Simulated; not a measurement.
**A plane-wave run on Ag₃As**

The input, for the program (plane waves, PAW):

```yaml
crystal:
  lattice:
    - [4.573423, 0.0, 0.0]
    - [-2.286712, 3.960705, 0.0]
    - [0.0, 0.0, 8.031432]
  atoms:
    - { symbol: Ag, position: [0.0, 0.0, 0.2] }
    - { symbol: Ag, position: [0.0, 0.0, 0.8] }
    - { symbol: As, position: [0.3333, 0.6667, 0.29] }
    - { symbol: As, position: [0.6667, 0.3333, 0.71] }
    - { symbol: Ag, position: [0.3333, 0.6667, 0.58] }
    - { symbol: Ag, position: [0.6667, 0.3333, 0.42] }
    - { symbol: Ag, position: [0.3333, 0.6667, 0.96] }
    - { symbol: Ag, position: [0.6667, 0.3333, 0.04] }
  symmetry: { tolerance: 0.0003 }
kpoints:
  mp_grid: { grid: [9, 9, 4], shift: [0, 0, 0] }
magnetization:
  spin_polarized: false
scf:
  occupations: { method: fermi_dirac, width: 0.043 }
  lower_state_search: "off"
  max_iter: 200
hamiltonian:
  pseudopotentials: { kind: paw }
  xc: pbe
basis:
  ecutwfc: 420
  fft_grid_basis: typed
output:
  forces: true
  stress: true
  eigenvalues: true
  bader: true
  populations: true
  elf: true
  write_potential: true
  volumetric_format: npy
  dos:
    e_range: [-12, 8]
    de: 0.05
    projected: { site_lists: { Ag: [Ag], As: [As] } }
checkpoint:
  read: saved_state
```

The run starts from an earlier solution of this cell. 

Parts of the output:

```
Free energy (F): -55253.9616 eV
Harris-Foulkes:  -55253.9616 eV  (|F-HF|=1.19e-9)
Internal energy: -55253.9485 eV  (E = F + TS)
E sigma→0 (E₀):  -55253.9550 eV
Entropy (-TS):   -0.0132 eV (-1.647 meV/atom)
Fermi energy:    15.6784 eV
--- Per-component energies (eV) ---
  E_band       = -1966.5311
  E_kinetic    = 3374.5906
  E_local      = -17457.8836  (includes V_loc(G=0)·N_el)
  E_nonlocal   = -858.0131
  E_hartree    = 8276.2926
  E_xc         = -1268.8250
  E_vxc        = -1569.6262  (∫ρ·V_xc dr)
  E_paw        = -27084.8085  (= ΣΔE_a)
  E_vpaw       = -2008.1699  (= ΣTr[D̂ρ^β])
  E_aug_tail   = 0.0019  (compensation charges beyond the density's cutoff)
  E_ewald      = -20235.3033
  E_smearing   = -0.0132  (= −TS)
--- Forces (eV/Å), atoms counted from 1 ---
  atom   1  Ag     0.0000     0.0000    -0.1833
  atom   2  Ag     0.0000     0.0000     0.1833
  atom   3  As     0.0000     0.0000    -2.1476
  atom   4  As     0.0000     0.0000     2.1476
  atom   5  Ag     0.0000     0.0000     2.2420
  atom   6  Ag     0.0000     0.0000    -2.2420
  atom   7  Ag     0.0000     0.0000    -0.4446
  atom   8  Ag     0.0000     0.0000     0.4446
--- Stress (GPa, compression-positive) ---
        4.6864       0.0000       0.0000
        0.0000       4.6864       0.0000
        0.0000       0.0000      13.4055
  P = ⅓ Tr σ = 7.5927 GPa (75.927 kbar)
```

Origin: a known structure type with other elements, at an estimated volume, so it need not be a known compound. Caveats: atoms or cell far from equilibrium.

Cost: the run behind this (8 atoms in its input) took 94 s of wall time on one thread (processor not recorded). The program was a development build.
